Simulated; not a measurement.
CaClF (space group P4/nmm)

```
CaClF
1.0
    3.78050     0.00000     0.00000
    0.00000     3.78050     0.00000
    0.00000     0.00000     6.63536
Ca Cl F
2 2 2
Direct
  0.00000   0.50000   0.80365
  0.50000   0.00000   0.19635
  0.50000   0.00000   0.64269
  0.00000   0.50000   0.35731
  0.50000   0.50000   0.00000
  0.00000   0.00000   0.00000
```

A phonon eigenvector at Γ is frozen into this cell: atom i moves by Q times the vector below, so Q is the largest atomic displacement, in Å. The cell is held.

| atom | x | y | z |
|---|---|---|---|
| F5 | 0.000 | 0.000 | -1.000 |
| F6 | 0.000 | 0.000 | 1.000 |

Atoms not listed stay in place.

The numbers are results of LDA (plane waves to 420 eV, PAW, scalar-relativistic), not measurements. k mesh 9×9×5 (Γ-centred), Fermi-Dirac smearing 0.05 eV. The energy includes the smearing's −TS. Stress and pressure are positive under compression. CaClF was relaxed with its symmetry unable to fall. ΔE is measured from the undisplaced structure.

```json
[
 {"Q (Å)": "-0.100", "ΔE (meV/cell)": "50.1", "−dE/dQ from forces (eV/Å)": "1.007", "P (GPa)": "0.28"},
 {"Q (Å)": "-0.083", "ΔE (meV/cell)": "34.7", "−dE/dQ from forces (eV/Å)": "0.837", "P (GPa)": "0.20"},
 {"Q (Å)": "-0.067", "ΔE (meV/cell)": "22.2", "−dE/dQ from forces (eV/Å)": "0.668", "P (GPa)": "0.13"},
 {"Q (Å)": "-0.050", "ΔE (meV/cell)": "12.5", "−dE/dQ from forces (eV/Å)": "0.500", "P (GPa)": "0.07"},
 {"Q (Å)": "-0.033", "ΔE (meV/cell)": "5.5", "−dE/dQ from forces (eV/Å)": "0.333", "P (GPa)": "0.03"},
 {"Q (Å)": "-0.017", "ΔE (meV/cell)": "1.4", "−dE/dQ from forces (eV/Å)": "0.166", "P (GPa)": "0.01"},
 {"Q (Å)": "0.000", "ΔE (meV/cell)": "0.0", "−dE/dQ from forces (eV/Å)": "0.000", "P (GPa)": "0.00"},
 {"Q (Å)": "0.017", "ΔE (meV/cell)": "1.4", "−dE/dQ from forces (eV/Å)": "-0.166", "P (GPa)": "0.01"},
 {"Q (Å)": "0.033", "ΔE (meV/cell)": "5.5", "−dE/dQ from forces (eV/Å)": "-0.333", "P (GPa)": "0.03"},
 {"Q (Å)": "0.050", "ΔE (meV/cell)": "12.5", "−dE/dQ from forces (eV/Å)": "-0.500", "P (GPa)": "0.07"},
 {"Q (Å)": "0.067", "ΔE (meV/cell)": "22.2", "−dE/dQ from forces (eV/Å)": "-0.668", "P (GPa)": "0.13"},
 {"Q (Å)": "0.083", "ΔE (meV/cell)": "34.7", "−dE/dQ from forces (eV/Å)": "-0.837", "P (GPa)": "0.20"},
 {"Q (Å)": "0.100", "ΔE (meV/cell)": "50.1", "−dE/dQ from forces (eV/Å)": "-1.007", "P (GPa)": "0.28"}
]
```

Summary:

* **Energy at Q = 0.100 Å**: 50.1 meV/cell
* **Space group of the distorted cell**: Pmmn (No. 59), lowered from P4/nmm
* **Symmetry of the curve**: even: the same for both signs
* **Shape of the curve**: a single well with its minimum at or next to zero displacement
* **Harmonic wavenumber from the curvature (finite differences)**: 267 cm⁻¹
* **Wavenumber by perturbation theory (DFPT, on another k mesh)**: 267 cm⁻¹

(For displaced atoms, the force is minus the slope of the energy, and its curvature is a force constant, which sets phonon frequencies.)
